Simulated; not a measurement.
# How far is this AlCu₃ from the hull?

Theory: DFT PBE, scalar-relativistic, plane waves, PAW. Settings: cutoff 420 eV, Γ-centred meshes spaced at most about 0.3 Å⁻¹, and about 0.25 Å⁻¹ or finer for metals (2π included), Gaussian smearing. No spin polarisation.

Energies over the elements count from the elements' standard structures at the same level, with no fitted energy shifts.

All energies are static (0 K, no zero-point motion).

The competitors are the elements and 6 reference phases of this chemical system (from databases or known types: Al2Cu, Al3Cu, Al3Cu2, Al4Cu9, AlCu, AlCu3), relaxed at the same level; other known phases may be missing.


```cif
data_structure
_symmetry_space_group_name_H-M 'Cmmm'
_symmetry_Int_Tables_number 65
_cell_length_a 5.3238
_cell_length_b 6.8586
_cell_length_c 2.7653
_cell_angle_alpha 90.000
_cell_angle_beta 90.000
_cell_angle_gamma 90.000
_cell_volume 100.97
loop_
_atom_site_label
_atom_site_type_symbol
_atom_site_symmetry_multiplicity
_atom_site_Wyckoff_symbol
_atom_site_fract_x
_atom_site_fract_y
_atom_site_fract_z
_atom_site_occupancy
Al1 Al 2 a 0.00000 0.00000 0.00000 1
Cu1 Cu 4 f 0.25000 0.25000 0.50000 1
Cu2 Cu 2 b 0.50000 0.00000 0.00000 1
```

**Question.** Where does it stand against these competitors?

**Answer.** Not the lowest form: another structure of the same formula lies lower. Its formation energy is -0.143 eV/atom. The lowest competing phase at this composition is this:

| phase | space group | source | share of atoms | ΔE_f (eV/atom) |
| --- | --- | --- | --- | --- |
| AlCu3 | Pmmn (No. 59) | Materials Project | 1.0000 | -0.192 |

The candidate lies 49 meV/atom above this phase. The candidate matches no cell in the subsets of the Crystallography Open Database and the Materials Project at hand. That margin is within the range where metastable phases are often made. Whether it is a true minimum wasn't tested by phonons.
